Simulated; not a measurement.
Li (9R (Sm type), R-3m) is relaxed with the unnamed program at the PBEsol level (PAW). What lattice parameters of the conventional cell result?

a = 3.056 Å, c = 22.499 Å.

Give the free coordinates with the occupied sites.

In one choice of origin and axes:

| atom | site | symmetry | x | y | z |
|---|---|---|---|---|---|
| Li | 6c | 3m | 0.0000 | 0.0000 | 0.2222 |
| Li | 3a | -3m | 0.0000 | 0.0000 | 0.0000 |

The workflow started from a Materials Project entry (that database holds measured and hypothetical structures alike); the Crystallography Open Database files this formula in space group No. 166, but the cells were not matched. It is not the phase usual at ambient conditions (space group No. 229). The cell was relaxed with PBEsol under the symmetry of its start; whether a distortion lowers the energy is not shown. Axis ratios of metals converge slowly with the k-mesh, so a and c are less sure than the volume.

Potentials: the earlier of the program's two PAW sets. The files were generated under PBE; for other functionals the program regenerates the frozen cores, and for LDA and PBEsol the local potential too.
